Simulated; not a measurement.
**Cu started at a second open point in chalcopyrite CuGaSe2, 65 atoms, charge +1**

All numbers below come from DFT, PBEsol, PAW, plane waves.

Command:

```sh
dft run in.yaml --threads 4 --pin off --max-ram 61750MiB --runs-dir r --events-out ev --progress --plain --backend cuda --devices 0, --max-vram 37GiB
```

The input less its lattice and atoms:

```yaml
crystal:
  symmetry: { detect: false }
kpoints:
  mp_grid: { grid: [1, 1, 1], shift: [0.25, 0.25, 0.25] }
hamiltonian:
  xc: pbesol
total_charge: 1
scf:
  occupations: { method: fermi_dirac, width: 0.01 }
relax:
  f_tol: 0.03
  max_steps: 80
  escape_saddle: false
  adjacent_minimum: "off"
output:
  forces: true
  eigenvalues: true
  populations: true
  charged_corrections: { epsilon: 11 }
```

Start:

```xyz
65
Lattice="11.1397 -0.0001 0.0000 -0.0001 11.1397 0.0000 0.0000 0.0000 11.0709" Properties=species:S:1:pos:R:3 pbc="T T T"
Cu   11.1031    0.0143   11.0623
Cu    0.0139    5.5702    0.0195
Cu    5.5679    0.0323   11.0695
Cu    5.5542    5.5684   11.0707
Cu    0.0179    2.7963    2.7804
Cu    0.0185    8.3325    2.7627
Cu    5.5567    2.7848    2.7652
Cu    5.5721    8.3976    2.8179
Cu    2.7425   11.1290    8.2984
Cu    2.7863    5.5798    8.2915
Cu    8.3624    0.0071    8.2918
Cu    8.3655    5.5846    8.2934
Cu    2.7971    2.7601    5.5327
Cu    2.8103    8.3335    5.5463
Cu    8.3581    2.7671    5.5180
Cu    8.3681    8.3245    5.5039
Cu    5.5662    5.5789    8.2587
Ga    0.0135   11.1335    5.5497
Ga    0.0067    5.5693    5.5544
Ga    5.5390   11.1137    5.5641
Ga    5.5796    5.5605    5.5119
Ga    2.7525    0.0186    2.7967
Ga    2.7558    5.5605    2.7841
Ga    8.3703   11.1348    2.7742
Ga    8.3350    5.5876    2.8033
Ga    2.7877    2.7894   11.0470
Ga    2.7948    8.3626    0.0345
Ga    8.3600    2.7815   11.0657
Ga    8.3567    8.3353    0.0052
Ga   11.1111    2.7746    8.3055
Ga    0.0288    8.3385    8.2797
Ga    5.5912    2.7921    8.2836
Ga    5.5160    8.3384    8.3144
Se    1.4008    1.4188    1.4156
Se    1.3159    6.9659    1.3885
Se    6.9388    1.3930    1.3984
Se    6.9300    6.9621    1.4088
Se    1.4568    1.3918    6.9305
Se    1.4180    6.9658    6.9424
Se    7.0020    1.3820    6.8970
Se    7.0019    6.9812    6.8928
Se    4.2394    4.2278    1.3783
Se    4.2799    9.7094    1.3811
Se    9.7775    4.1788    1.4296
Se    9.7955    9.7465    1.3732
Se    4.1698    1.4248    4.1469
Se    4.1532    7.0192    4.1641
Se    9.7435    1.4336    4.1543
Se    9.7453    7.0284    4.1529
Se    1.3911    4.1376    4.1318
Se    1.4172    9.6673    4.1411
Se    6.9388    4.1171    4.0884
Se    6.9679    9.7061    4.1937
Se    4.1840    1.3252    9.6946
Se    4.1640    6.8810    9.6582
Se    9.7316    1.3529    9.6696
Se    9.7194    6.8815    9.7159
Se    4.1221    4.2049    6.9227
Se    4.1241    9.7235    6.9062
Se    9.7017    4.1822    6.9075
Se    9.7030    9.7692    6.9305
Se    1.3755    4.2119    9.7167
Se    1.3834    9.7912    9.6924
Se    6.9583    4.2492    9.7289
Se    6.9720    9.7595    9.6564
```

Steps:

| step | energy less the first (eV) | largest force component (eV/Å) |
| --- | --- | --- |
| start | 0.000 | 0.763 |
| 1 | -0.504 | 0.350 |
| 2 | -0.618 | 0.150 |
| 3 | -0.640 | 0.074 |
| 4 | -0.644 | 0.017 |
| 5 | -0.644 | 0.017 |

A structure on the way, about -0.64 eV from the start:

```xyz
65
Lattice="11.1397 -0.0001 0.0000 -0.0001 11.1397 0.0000 0.0000 0.0000 11.0709" Properties=species:S:1:pos:R:3 pbc="T T T"
Cu   11.1332    0.0056    0.0330
Cu   11.1298    5.5721   11.0244
Cu    5.5708    0.0022    0.0335
Cu    5.5716    5.5795   10.9376
Cu    0.0095    2.7753    2.7949
Cu   11.1339    8.3569    2.7976
Cu    5.5731    2.8182    2.7453
Cu    5.5813    8.3130    2.7478
Cu    2.7699   11.1308    8.3256
Cu    2.9330    5.5645    8.3137
Cu    8.3857   11.1357    8.3244
Cu    8.2075    5.5623    8.3088
Cu    2.6990    2.7253    5.4913
Cu    2.7546    8.3522    5.5462
Cu    8.3660    2.7985    5.5493
Cu    8.4383    8.4462    5.4895
Cu    5.5786    5.5543    8.3057
Ga    0.0082    0.0102    5.5566
Ga    0.0009    5.5731    5.5620
Ga    5.5665    0.0071    5.5176
Ga    5.5646    5.5734    5.4414
Ga    2.7777    0.0246    2.7969
Ga    2.7792    5.5673    2.7453
Ga    8.3660   11.1155    2.8039
Ga    8.3614    5.5817    2.7535
Ga    2.7871    2.7913    0.0103
Ga    2.6996    8.4285    0.1022
Ga    8.4515    2.6993    0.1121
Ga    8.3703    8.3475    0.0063
Ga    0.0022    2.8390    8.3248
Ga    0.0155    8.3084    8.3189
Ga    5.5810    2.6667    8.2981
Ga    5.5625    8.4877    8.2977
Se    1.3459    1.3934    1.3853
Se    1.2935    6.9412    1.3879
Se    6.9169    1.3642    1.4198
Se    6.9067    6.9262    1.3376
Se    1.4173    1.3970    6.9591
Se    1.4659    6.9255    6.9427
Se    7.0410    1.3474    6.8979
Se    6.9725    7.0216    6.8705
Se    4.2344    4.2063    1.3490
Se    4.2149    9.7611    1.4235
Se    9.8331    4.1890    1.4028
Se    9.7859    9.7354    1.3973
Se    4.1910    1.4648    4.1434
Se    4.1413    7.0205    4.1328
Se    9.7446    1.4266    4.1684
Se    9.7418    6.9884    4.1640
Se    1.3808    4.1456    4.1470
Se    1.3775    9.7070    4.1538
Se    6.9808    4.1187    4.1269
Se    6.9276    9.6727    4.1395
Se    4.1516    1.3123    9.7062
Se    4.1491    7.0599    9.7093
Se    9.7724    1.3443    9.6804
Se    9.6929    6.8820    9.6518
Se    4.1543    4.1001    6.8553
Se    4.0884    9.7749    6.8826
Se    9.6742    4.1918    6.9341
Se    9.7301    9.7333    6.9481
Se    1.4414    4.2512    9.6757
Se    1.3542    9.7925    9.6965
Se    6.9867    4.0711    9.7304
Se    6.9831    9.8210    9.7173
```

End:

```xyz
65
Lattice="11.1397 -0.0001 0.0000 -0.0001 11.1397 0.0000 0.0000 0.0000 11.0709" Properties=species:S:1:pos:R:3 pbc="T T T"
Cu   11.1316    0.0030    0.0252
Cu   11.1363    5.5740   11.0283
Cu    5.5682    0.0118    0.0302
Cu    5.5656    5.5808   10.9507
Cu    0.0130    2.7731    2.7894
Cu    0.0008    8.3534    2.7919
Cu    5.5740    2.8133    2.7480
Cu    5.5794    8.3152    2.7556
Cu    2.7624   11.1298    8.3204
Cu    2.9169    5.5694    8.3131
Cu    8.3830   11.1371    8.3221
Cu    8.2264    5.5636    8.3109
Cu    2.7032    2.7191    5.4904
Cu    2.7585    8.3531    5.5438
Cu    8.3676    2.7946    5.5489
Cu    8.4347    8.4382    5.4917
Cu    5.5680    5.5545    8.3079
Ga    0.0041    0.0048    5.5434
Ga    0.0013    5.5727    5.5596
Ga    5.5703    0.0041    5.5180
Ga    5.5703    5.5703    5.4476
Ga    2.7821    0.0196    2.7870
Ga    2.7846    5.5619    2.7521
Ga    8.3634   11.1187    2.7959
Ga    8.3600    5.5811    2.7572
Ga    2.7858    2.7922    0.0080
Ga    2.6980    8.4344    0.1091
Ga    8.4573    2.7115    0.1099
Ga    8.3654    8.3483    0.0125
Ga    0.0006    2.8317    8.3159
Ga    0.0065    8.3136    8.3181
Ga    5.5837    2.6712    8.3058
Ga    5.5609    8.4924    8.3078
Se    1.3460    1.3883    1.3799
Se    1.3042    6.9344    1.3915
Se    6.9221    1.3709    1.4112
Se    6.9042    6.9278    1.3449
Se    1.4112    1.3896    6.9490
Se    1.4601    6.9329    6.9407
Se    7.0353    1.3531    6.9008
Se    6.9676    7.0236    6.8811
Se    4.2324    4.1990    1.3499
Se    4.2275    9.7573    1.4201
Se    9.8365    4.1941    1.4071
Se    9.7912    9.7355    1.3979
Se    4.1901    1.4567    4.1409
Se    4.1453    7.0131    4.1395
Se    9.7425    1.4296    4.1622
Se    9.7457    6.9941    4.1613
Se    1.3797    4.1386    4.1487
Se    1.3831    9.7064    4.1493
Se    6.9797    4.1163    4.1296
Se    6.9363    9.6740    4.1391
Se    4.1468    1.3115    9.6995
Se    4.1437    7.0610    9.7136
Se    9.7686    1.3460    9.6804
Se    9.6944    6.8869    9.6611
Se    4.1485    4.0987    6.8591
Se    4.0914    9.7741    6.8843
Se    9.6739    4.1945    6.9314
Se    9.7276    9.7412    6.9434
Se    1.4337    4.2440    9.6719
Se    1.3581    9.7863    9.6941
Se    6.9855    4.0830    9.7304
Se    6.9853    9.8269    9.7229
```

The calculation finished and met its thresholds.

Time: 22 s of wall time on one NVIDIA H100 with 4 processor threads, on a host shared with other runs; peak host memory 1.4 GiB.

(1) How much energy did the relaxation gain, and which atom moved most?

The one k point has no symmetry partners, which can distort the end along one axis.

Results:

(1) 0.64 eV in 5 steps, from a start with small random displacements (neighbours that lie too close to an added atom are first pushed off); atom 55 (Se) moved 0.19 Å, the median atom 0.05 Å (drift of the whole cell removed).
